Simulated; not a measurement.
## Is this ZrTiB4 structure stable?

It was relaxed at this level from a Materials Project cell.

Method: DFT PBE, scalar-relativistic, plane waves, PAW. Cutoff 420 eV, Γ-centred 12×12×6 mesh (6-atom cell), Gaussian smearing of 0.10 eV, no spin polarisation.

Space group P6/mmm (No. 191). a = 3.101 Å, b = 3.101 Å, c = 6.783 Å, α = 90.00°, β = 90.00°, γ = 120.00°
```csv
atom,site,symmetry,x,y,z
Zr,1b,6/mmm,0.0000,0.0000,0.5000
Ti,1a,6/mmm,0.0000,0.0000,0.0000
B,4h,3m.,0.3333,0.6667,0.7660
```

Energies over the elements count from the elements' standard structures at the same level, with no fitted energy shifts.

Question: These tests were run: energy against the elements; phonons on a 3×3×1 q mesh. What do they show?

Answer:

```json
{"test": "energy against the elements", "result": "−1.03 eV/atom"}
{"test": "phonons on a 3×3×1 q mesh", "result": "no imaginary mode on the mesh"}
```

It fails none of these tests. Competing phases weren't compared here.

The run for the phonons used a 12×12×6 k mesh and Fermi–Dirac smearing of 0.15 eV.

Wall-clock times, where recorded: PBE single point (2 runs, 6 atoms), 1.6 to 6.7 s each; PBE cell relaxation (6 atoms), 21 s; PBE phonon run, 12 min. They ran on one thread of Arm Neoverse V2. This isn't a like-for-like benchmark. The hosts were shared, and the program was a development build.
